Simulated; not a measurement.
Li₃In₂, first-principles data

Li₃In₂:
```
Li3In2
1.0
    2.38568     1.37737     4.88657
   -2.38568     1.37737     4.88657
    0.00000    -2.75474     4.88657
Li In
3 2
Direct
  0.59565   0.59565   0.59565
  0.40435   0.40435   0.40435
  0.00000   0.00000   0.00000
  0.20841   0.20841   0.20841
  0.79159   0.79159   0.79159
```

Space group R-3m (No. 166); conventional cell a = 4.771 Å, b = 4.771 Å, c = 14.660 Å, α = 90.00°, β = 90.00°, γ = 120.00°.

Method: PBE (plane waves, PAW). Geometry: relaxed at this level of theory. Other levels are named where they apply.

Cell and energy:

Volume per atom: 19.27 Å³
Density: 4.32 g/cm³
Formation energy from the elements (no fitted shifts): -0.31 eV/atom

Electronic structure:

- Electronic character = metallic (no gap)
- Density of states at the Fermi level = 0.22 states/eV per atom (mean over ±0.08 eV)
- Gap with spin–orbit coupling = none (metallic)

Mechanics:

- Bulk modulus (Birch–Murnaghan fit): 31.0 GPa
- Pressure derivative B′: 4.2
- Elastic constants (relaxed ions, GPa): C11 = 75.3, C12 = 14.8, C13 = 5.0, C14 = -14.5, C33 = 77.4, C44 = 19.8
- Mechanical stability: stable (all eigenvalues of C positive)
- Hill bulk and shear moduli: 30.8 and 22.5 GPa
- Young's modulus: 54.4 GPa
- Poisson's ratio: 0.21
- Debye temperature from the elastic constants: 280 K

Phonons:

- Highest zone-centre frequency = 345 cm⁻¹
- Zone-centre stability = no imaginary mode at Γ

Charges:

* **Bader charges**: Li +0.82 to +0.84, In -1.24 e

The first step of the workflow began from a Materials Project structure, measured or hypothetical; the Crystallography Open Database files this formula in space group No. 166, but the cells were not matched. Whether it is the stable phase at ambient conditions was not checked. The PBE relaxation kept the symmetry of its start. As this level gives no gap, shear constants depend on the k-mesh and smearing (Fermi–Dirac, 0.1 eV here). As this level gives no gap, phonon frequencies hold no LO–TO term and depend on the k-mesh and smearing (Fermi–Dirac, 0.1 eV here). Axis ratios of metals converge slowly with the k-mesh, so a and c are less sure than the volume. The references are the lowest solids computed at this level, not always the standard phases. Spin–orbit coupling is left out wherever it is not named.

Potentials: the later of the program's two PAW sets.
